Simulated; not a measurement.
**Si2W and its competing phases**

These are results of DFT PBE, scalar-relativistic, plane waves, PAW, not measurements. All cells share a 420 eV cutoff and Γ-centred k meshes spaced at most about 0.3 Å⁻¹ (about 0.25 or finer for metals, 2π included). No spin polarisation.

The zero of energy is the elements' standard structures at the same level; no fitted shifts are applied.

These are static total energies at zero pressure. These runs have no spin–orbit coupling, which can matter for W.

The competitors are the elements and 5 reference phases of this chemical system (from databases or known types: Si2W, Si2W3, Si3W5, SiW, SiW3), relaxed at the same level; other known phases may be missing.

The candidate was reached from: close-packed layers stacked ABC.

```
CELL_PARAMETERS angstrom
2.95236 0.00000 0.00000
-1.47618 2.55682 0.00000
0.00000 0.00000 5.85346
ATOMIC_POSITIONS crystal
Si 0.66667 0.33333 0.66964
Si 0.33333 0.66667 0.33036
W 0.00000 0.00000 0.00000
```

Problem. Is it stable, and against what?

Solution. Not the lowest form: another structure of the same formula lies lower. Its formation energy is 0.108 eV/atom. The lowest competing phase at this composition is this:

```json
{"phase": "Si2W", "space group": "I4/mmm (No. 139)", "source": "Materials Project", "share of atoms": "1.0000", "ΔE_f (eV/atom)": "-0.339"}
```

The candidate lies 0.45 eV/atom above this phase. The candidate matches no cell in the subsets of the Crystallography Open Database and the Materials Project at hand. A phase this far over the hull is unlikely to be made. 
